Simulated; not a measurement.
The relaxed structure here is a generated cell of WC: the first start was made by a random draw of sites in a space group, and the end was not matched to a known phase here, so it may be hypothetical. Known forms of WC include space group No. 187.

A relaxed structure of WC. Space group P4/mmm (No. 123). Computed with PBEsol (plane waves to 420 eV, PAW, scalar-relativistic).

```cif
data_CW
_chemical_formula_sum 'C1 W1'
_space_group_name_H-M_alt 'P 1'
_space_group_IT_number 1
_cell_length_a 2.92067
_cell_length_b 2.92067
_cell_length_c 2.97472
_cell_angle_alpha 90.000
_cell_angle_beta 90.000
_cell_angle_gamma 90.000
loop_
_space_group_symop_operation_xyz
  'x, y, z'
loop_
_atom_site_label
_atom_site_type_symbol
_atom_site_fract_x
_atom_site_fract_y
_atom_site_fract_z
_atom_site_occupancy
C1 C 0.50000 0.50000 0.50000 1
W1 W 0.00000 0.00000 0.50000 1
```

Volume per atom: 12.69 Å³
Band gap: zero (metallic)
Density of states at the Fermi level: about 0.52 states/eV/atom (0.05 eV Fermi–Dirac broadening, 16×16×16 k-mesh)
Shortest distances: C–W 2.07 Å; C–C 2.92 Å; W–W 2.92 Å
k-mesh: 16×16×16

Band energies at high-symmetry points (eV from the Fermi level; labels of this space group; no spin-orbit coupling), from −5 eV up to 2.1 eV:

| point | energies |
|---|---|
| Γ | -4.26 -4.15 -0.25 -0.25 0.22 1.30 |
| X | -3.16 -2.63 |
| M | -3.03 -3.03 -2.30 0.22 0.22 1.29 |
| Z | -3.71 0.21 0.21 0.23 0.23 1.50 |
| R | 0.87 |
| A | -3.19 -3.19 -2.06 -1.94 -1.94 |

No spin polarisation in the result.

The run could not lose the symmetry of its start, so the end can be a saddle point.

All atoms sit on sites fixed by symmetry, so only the cell could relax.
